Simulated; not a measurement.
# ThNCl in the PbFCl-type structure

Level of theory: DFT, PBEsol, scalar-relativistic, no spin polarisation; plane waves to 420 eV with PAW datasets, 6×6×4 k-mesh; PAW files: the program's generated set soft_2.

```xyz
6
Lattice="4.0450 0.0000 0.0000 0.0000 4.0450 0.0000 0.0000 0.0000 6.8893" Properties=species:S:1:pos:R:3 pbc="T T T"
Th    2.0225    0.0000    1.1538
Th    0.0000    2.0225    5.7355
N     0.0000    0.0000    0.0000
N     2.0225    2.0225    0.0000
Cl    2.0225    0.0000    4.2861
Cl    0.0000    2.0225    2.6033
```

This is a trial structure made by placing the elements on a prototype's sites, so it needn't be the stable form.

(1) Give the Born effective charges (a third of the trace, site by site).

(2) List the optical modes at the zone centre without the LO–TO term, with degeneracy and infrared intensity.

(3) Where do the optical modes lie for q → 0 along (0.00, 0.00, 1.00), with the long-range field?

Answers:

(1) Th 5.30; N -3.70; Cl -1.60 e.

(2) 
```tsv
ω (cm⁻¹)	degeneracy	IR intensity ((D/Å)²/u)
96	2	12.42
115	2	0.00
158	1	8.01
171	2	0.00
178	1	0.00
211	1	0.00
383	2	129.64
394	1	0.00
547	2	0.00
566	1	19.61
```

(3) 96 (×2), 115 (×2), 171 (×2), 178, 211, 216, 383 (×2), 394, 547 (×2), 626 cm⁻¹.

The principal values of ε∞, 5.56, 6.44, give refractive indices of 2.36, 2.54 below the gap, so the crystal is birefringent.

The mean Born charge of Th is 5.30 against a formal +4. It exceeds the formal charge because moving the ion changes its mixing with the anions' p states, and electrons flow along the bond.

Semilocal functionals make the gap too small and so ε∞ somewhat too large. No spin–orbit coupling, a notable omission for heavy elements.

Run time: the PBEsol phonon run behind this took 85 s (wall time) on 4 threads (processor not recorded). The program was a development build.
